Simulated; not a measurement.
A run. Input:

Input:
```yaml
crystal:
  lattice:
    - [5.0454353877, 0.0, 0.0]
    - [-2.5227176939, 4.3694752189, 0.0]
    - [0.0, 0.0, 26.0]
  periodic: [true, true, false]
  atoms:
    - { symbol: C, position: [0.3171644086, 0.1585822043, 0.5] }
    - { symbol: C, position: [0.1585822043, 0.3171644086, 0.5] }
    - { symbol: C, position: [0.8414177957, 0.1585822043, 0.5] }
    - { symbol: C, position: [0.6828355914, 0.8414177957, 0.5] }
    - { symbol: C, position: [0.8414177957, 0.6828355914, 0.5] }
    - { symbol: C, position: [0.1585822043, 0.8414177957, 0.5] }
    - { symbol: B, position: [0.3333333333, 0.6666666667, 0.5] }
    - { symbol: B, position: [0.6666666667, 0.3333333333, 0.5] }
kpoints:
  mp_grid: { grid: [12, 12, 1] }
hamiltonian:
  xc: r2scan
  dispersion: d4
  pseudopotentials: { kind: paw }
scf:
  occupations: { method: gaussian, width: 0.005 }
relax:
  f_tol: 0.005
  max_steps: 150
output:
  eigenvalues: true
  stress: true
  write_potential: true
  volumetric_format: []
```

Output (shortened):

```
WARN output.stress: scf.convergence.dr2_threshold = 2.5e-8 eV (the default of a walk held to its f_tol) is looser than the 8e-10 eV advised for a printed …
Pseudopotential: C, paw, valence charge 4
Pseudopotential: B, paw, valence charge 3
Functional definition: r2SCAN
Crystal: 8 atoms, lattice volume = 573.194 Å³
Basis set: ecut = 500 eV, 14513 PW (Γ), exchange–correlation on 160×160×768 points (64 copies of the dense FFT grid, shifted against one another)
Bands: 23, of which v1, the nominal top of the filled ones, is band 15 counted from 1 (14 counted from 0)
Symmetry: 24 space group operations
Space group: P6/mmm (ITA 191), of the structure as read, at distance tolerance 8.3e-5 Å
k-points: 19 of 144
SCF iter   1: F=—  HF=-1821.458967 eV  |F-HF|=—  |Δ(HF+E_count)|=         —  Δρ=6.17e-3  dr2=2.65e-1  dr2_τ=1.71e0  ethr=1.77e-3  ⟨swp⟩=11.9  Hψ=3635  notcnv=0
preconditioner: auto → Resta (q_TF=auto, 1.669 Å⁻¹)
SCF iter   2: F=—  HF=-1821.608591 eV  |F-HF|=—  |Δ(HF+E_count)|=   1.50e-1  Δρ=3.15e-3  dr2=2.67e-2  dr2_τ=4.21e-3  ethr=8.82e-4  ⟨swp⟩=3.2  Hψ=1006  notcnv=0  defer=47
SCF iter   3: F=—  HF=-1821.618812 eV  |F-HF|=—  |Δ(HF+E_count)|=   1.02e-2  Δρ=1.40e-3  dr2=5.91e-3  dr2_τ=3.04e-4  ethr=8.90e-5  ⟨swp⟩=4.7  Hψ=955  notcnv=0  defer=47
SCF iter   4: F=—  HF=-1821.623025 eV  |F-HF|=—  |Δ(HF+E_count)|=   4.21e-3  Δρ=1.06e-4  dr2=3.88e-5  dr2_τ=5.10e-6  ethr=1.97e-5  ⟨swp⟩=6.3  Hψ=986  notcnv=0  defer=47
SCF iter   5: F=—  HF=-1821.623171 eV  |F-HF|=—  |Δ(HF+E_count)|=   1.46e-4  Δρ=2.76e-5  dr2=2.76e-6  dr2_τ=1.41e-7  ethr=1.29e-7  ⟨swp⟩=3.6  Hψ=1175  notcnv=0  defer=48
SCF iter   6: F=-1821.623176 eV  HF=-1821.623176 eV  |F-HF|=2.04e-8  |Δ(HF+E_count)|=   5.26e-6  Δρ=3.60e-6  dr2=1.33e-7  dr2_τ=7.81e-9  ethr=2.08e-9  ⟨swp⟩=27.4  Hψ=5712  notcnv=0
SCF 1 converged in 6 iterations: F = -1821.623176 eV  dr2 = 1.33e-7
relax step   1: F+E_penalty+E_count = -1821.62317625 eV  Δ(F+E_penalty+E_count) = +0.000e0 eV  max|allowed force component| = 4.599e-1 eV/Å  Δτ_max = 0.0000 Å  (6 SCF iters, dr2 threshold 6.25e-7 eV, accepted)
Crystal: 8 atoms, lattice volume = 573.194 Å³
iter 1 solved again at ethr=1.25e-5 eV; its pass at ethr=3.10e-3 eV (dr2=3.74e-3 eV) is discarded
SCF iter   1: F=—  HF=-1821.631209 eV  |F-HF|=—  |Δ(HF+E_count)|=         —  Δρ=6.63e-4  dr2=3.32e-3  dr2_τ=1.84e-3  ethr=1.25e-5  ⟨swp⟩=2.4  Hψ=1563  notcnv=0  defer=60
preconditioner: auto → Resta (q_TF=auto, 1.669 Å⁻¹)
SCF iter   2: F=—  HF=-1821.630565 eV  |F-HF|=—  |Δ(HF+E_count)|=   6.44e-4  Δρ=1.95e-4  dr2=1.21e-4  dr2_τ=4.08e-5  ethr=1.11e-5  ⟨swp⟩=3.0  Hψ=802  notcnv=0  defer=60
SCF iter   3: F=—  HF=-1821.630569 eV  |F-HF|=—  |Δ(HF+E_count)|=   3.46e-6  Δρ=1.00e-4  dr2=2.31e-5  dr2_τ=1.77e-6  ethr=4.04e-7  ⟨swp⟩=3.2  Hψ=872  notcnv=0  defer=60
SCF iter   4: F=-1821.630577 eV  HF=-1821.630577 eV  |F-HF|=2.75e-8  |Δ(HF+E_count)|=   8.06e-6  Δρ=1.87e-5  dr2=9.48e-7  dr2_τ=1.16e-7  ethr=4.41e-8  ⟨swp⟩=20.8  Hψ=4733  notcnv=0
SCF 2 converged in 4 iterations: F = -1821.630577 eV  dr2 = 9.48e-7
relax step   2: F+E_penalty+E_count = -1821.63057665 eV  Δ(F+E_penalty+E_count) = -7.400e-3 eV  max|allowed force component| = 1.462e-1 eV/Å  Δτ_max = 0.0041 Å  (4 SCF iters, dr2 threshold 1.32e-5 eV, accepted)
Crystal: 8 atoms, lattice volume = 573.194 Å³
SCF iter   1: F=—  HF=-1821.631434 eV  |F-HF|=—  |Δ(HF+E_count)|=         —  Δρ=3.21e-4  dr2=7.50e-4  dr2_τ=4.10e-4  ethr=2.41e-5  ⟨swp⟩=2.4  Hψ=1058  notcnv=0  defer=54
preconditioner: auto → Resta (q_TF=auto, 1.669 Å⁻¹)
SCF iter   2: F=—  HF=-1821.631415 eV  |F-HF|=—  |Δ(HF+E_count)|=   1.83e-5  Δρ=9.89e-5  dr2=3.19e-5  dr2_τ=9.91e-6  ethr=2.50e-6  ⟨swp⟩=3.1  Hψ=1046  notcnv=0  defer=57
SCF iter   3: F=—  HF=-1821.631415 eV  |F-HF|=—  |Δ(HF+E_count)|=   1.88e-7  Δρ=5.22e-5  dr2=6.00e-6  dr2_τ=4.80e-7  ethr=1.06e-7  ⟨swp⟩=2.8  Hψ=746  notcnv=0  defer=57
SCF iter   4: F=-1821.631417 eV  HF=-1821.631417 eV  |F-HF|=2.51e-8  |Δ(HF+E_count)|=   2.22e-6  Δρ=9.21e-6  dr2=2.09e-7  dr2_τ=2.22e-8  ethr=4.45e-9  ⟨swp⟩=19.2  Hψ=4474  notcnv=0
SCF 3 converged in 4 iterations: F = -1821.631417 eV  dr2 = 2.09e-7
relax step   3: F+E_penalty+E_count = -1821.63141733 eV  Δ(F+E_penalty+E_count) = -8.407e-4 eV  max|allowed force component| = 8.594e-4 eV/Å  Δτ_max = 0.0019 Å  (4 SCF iters, dr2 threshold 1.34e-6 eV, accepted)
Crystal: 8 atoms, lattice volume = 573.194 Å³
iter 1 solved again at ethr=6.95e-10 eV; its pass at ethr=3.10e-3 eV (dr2=2.08e-7 eV) is discarded
SCF iter   1: F=—  HF=-1821.631417 eV  |F-HF|=—  |Δ(HF+E_count)|=         —  Δρ=9.21e-6  dr2=2.09e-7  dr2_τ=2.22e-8  ethr=6.95e-10  ⟨swp⟩=1.0  Hψ=1330  notcnv=0
preconditioner: auto → Resta (q_TF=auto, 1.669 Å⁻¹)
SCF iter   2: F=—  HF=-1821.631417 eV  |F-HF|=—  |Δ(HF+E_count)|=   2.69e-8  Δρ=4.42e-6  dr2=4.29e-8  dr2_τ=2.52e-9  ethr=6.95e-10  ⟨swp⟩=2.0  Hψ=650  notcnv=0
SCF iter   3: F=-1821.631417 eV  HF=-1821.631417 eV  |F-HF|=2.83e-10  |Δ(HF+E_count)|=   1.72e-8  Δρ=5.02e-7  dr2=1.50e-9  dr2_τ=1.47e-10  ethr=8.33e-11  ⟨swp⟩=14.3  Hψ=3634  notcnv=0
SCF 4 converged in 3 iterations: F = -1821.631417 eV  dr2 = 1.50e-9
relax step   4: F+E_penalty+E_count = -1821.63141735 eV  Δ(F+E_penalty+E_count) = -1.894e-8 eV  max|allowed force component| = 1.014e-3 eV/Å  Δτ_max = 0.0000 Å  (3 SCF iters, accepted)
Crystal: 8 atoms, lattice volume = 573.194 Å³
iter 1 solved again at ethr=4.73e-12 eV; its pass at ethr=3.10e-3 eV (dr2=1.42e-9 eV) is discarded
SCF iter   1: F=—  HF=-1821.631417 eV  |F-HF|=—  |Δ(HF+E_count)|=         —  Δρ=5.02e-7  dr2=1.50e-9  dr2_τ=1.46e-10  ethr=4.73e-12  ⟨swp⟩=2.3  Hψ=1616  notcnv=0
preconditioner: auto → Resta (q_TF=auto, 1.669 Å⁻¹)
SCF iter   2: F=-1821.631417 eV  HF=-1821.631417 eV  |F-HF|=1.78e-10  |Δ(HF+E_count)|=  1.21e-10  Δρ=2.53e-7  dr2=1.29e-10  dr2_τ=3.47e-11  ethr=4.73e-12  ⟨swp⟩=11.5  Hψ=3314  notcnv=0
SCF 5 converged in 2 iterations: F = -1821.631417 eV  dr2 = 1.29e-10
WARN: The output density's exchange-correlation potential varies sharply where the density is thin …
the relaxation is at rest under the 24 symmetry operations that the run kept from its start: a minimum is not shown …
SCF converged after 2 iterations
Stability not checked: this state was not tested for a lower state beside it, because too few of the mixer's solves of this state at the end of the SCF gave a …
Free energy (F): -1821.631417 eV
Harris-Foulkes:  -1821.631417 eV  (|F-HF|=1.78e-10)
Internal energy: -1821.631417 eV  (E = F + TS)
E sigma→0 (E₀):  -1821.631417 eV
Fermi energy:    -5.164302 eV
--- Per-component energies (eV) ---
  E_band       = -376.415493
  E_kinetic    = 648.552246
  E_local      = -22701.229119  (includes V_loc(G=0)·N_el)
  E_nonlocal   = 189.941047
  E_hartree    = 10991.658136
  E_xc         = -347.080022
  E_vxc        = -476.529369  (∫ρ·V_xc dr)
  E_paw        = -766.192719  (= ΣΔE_a)
  E_vpaw       = -46.845734  (= ΣTr[D̂ρ^β])
  E_aug_tail   = 0.000027  (compensation charges beyond the density's cutoff)
  E_vtau       = 26.379025  (kinetic-family band-sum trace: ∫τ·v_τ [+ j·A + Jᵃ·Aᵃ] dr)
  E_ewald      = 10163.186125
  E_disp       = -0.281613  (pairwise vdW)
  E_core_change = -0.185527  (= ΣΔE_core)
  E_smearing   =  0.000000  (= −TS)
  E_closure    = 0.000000  (closes the sum)
  Σ components = -1821.631417   (vs F -1821.631417, Δ=0.00e0)
  [band-id]    e_kinetic+e_local+e_nonlocal+2·e_hartree+e_vxc+e_vpaw+e_augmentation_tail+e_vtau = -376.415605   (vs E_band -376.415493, Δ=-1.12e-4)
--- Forces (eV/Å), atoms counted from 1 ---
  atom   1  C      0.00092293     0.00053285     0.00000000
  atom   2  C      0.00000000     0.00106571     0.00000000
  atom   3  C     -0.00092293     0.00053285     0.00000000
  atom   4  C     -0.00092293    -0.00053285     0.00000000
  atom   5  C      0.00000000    -0.00106571     0.00000000
  atom   6  C      0.00092293    -0.00053285     0.00000000
  atom   7  B      0.00000000     0.00000000     0.00000000
  atom   8  B      0.00000000     0.00000000     0.00000000
  max |Σ_I F_I| component: 4.64e-17 eV/Å
--- 2D stress c σ (N/m, compression-positive) ---
        7.299045       0.000000       0.000000
        0.000000       7.299045       0.000000
        0.000000       0.000000       0.000000
  P = ½ c Tr σ = 7.2990 N/m
--- Band table (eV; the first three rows and the last of 19) ---
  k-point 0: bands = ["-23.1328", "-18.7968", "-18.7968", "-16.3759", "-16.3759", "-15.2185", "-13.6926", "-11.0496", "-10.6472", "-8.3844", "-8.3844", "-6.3115", "-6.3115", "-5.5025", "-5.5025", "-3.4396", "-1.6297 (-1.6297°)", "-1.6297 (-1.6297°)", "-0.7501 …
  k-point 1: bands = ["-23.1022", "-18.9536", "-18.8490", "-16.4114", "-16.2606", "-15.0642", "-13.5189", "-11.0032", "-10.7112", "-8.5160", "-8.4073", "-6.4543", "-6.3364", "-5.6602", "-5.5829", "-3.6891", "-1.5573 (-1.5573°)", "-1.2524 (-1.2524°)", "-0.6170 …
  k-point 2: bands = ["-23.0127", "-19.3331", "-18.9754", "-16.5288", "-15.9482", "-14.6300", "-13.0512", "-10.9159", "-10.8654", "-8.8861", "-8.4405", "-6.8458", "-6.4019", "-6.1096", "-5.8062", "-4.0973", "-1.3573 (-1.3573°)", "-0.6546 (-0.6546°)", "-0.3714 …
  k-point 18: bands = ["-22.3659", "-20.3036", "-20.3036", "-15.4077", "-15.4077", "-13.4510", "-10.5089", "-10.5089", "-10.2086", "-9.5660", "-9.3246", "-8.2739", "-8.2739", "-8.2217", "-8.2217", "-2.7946", "-2.7946", "2.0076 (2.0072°)", "2.0130 (2.0126°)", …
  ° read free of the cell's end (the report's vacuum.weakly_bound_levels)
--- Relaxed structure (4 steps of the walk, 4 accepted, 0 SCFs on fresh bases) ---
  F+E_penalty+E_count = -1821.63141735 eV   max|allowed force component| = 1.014e-3 eV/Å
  cell:  # Å, volume = 573.1935 Å³
    - [5.045435387699314, 2.886723278074408e-11, 0.0]
    - [-2.522717693874657, 4.36947521888616, 0.0]
    - [0.0, 0.0, 26.0]
  atoms:
    - { symbol: C, position: [0.3185293116186772, 0.15926465580933863, 0.5] }
    - { symbol: C, position: [0.1592646558093386, 0.3185293116186772, 0.5] }
    - { symbol: C, position: [0.8407353441906612, 0.15926465580933857, 0.5] }
    - { symbol: C, position: [0.681470688381323, 0.8407353441906615, 0.5] }
    - { symbol: C, position: [0.8407353441906613, 0.6814706883813229, 0.5] }
    - { symbol: C, position: [0.15926465580933863, 0.8407353441906612, 0.5] }
    - { symbol: B, position: [0.3333333333333333, 0.6666666666666667, 0.5] }
    - { symbol: B, position: [0.6666666666666667, 0.3333333333333333, 0.5] }
```

Cost: about 2.4 core-minutes (a rough figure) on shared cores.

This run is a variant of the relaxed cell: strain -2 % along x, -2 % along y, atoms relaxed.

The layer was typed in or built on a layer type; whether it exists free-standing was not checked. It is flat by the symmetry kept. The strained cell keeps its size and symmetry.

Potentials: the later of the program's two PAW sets.

The program is a plane-wave DFT code.
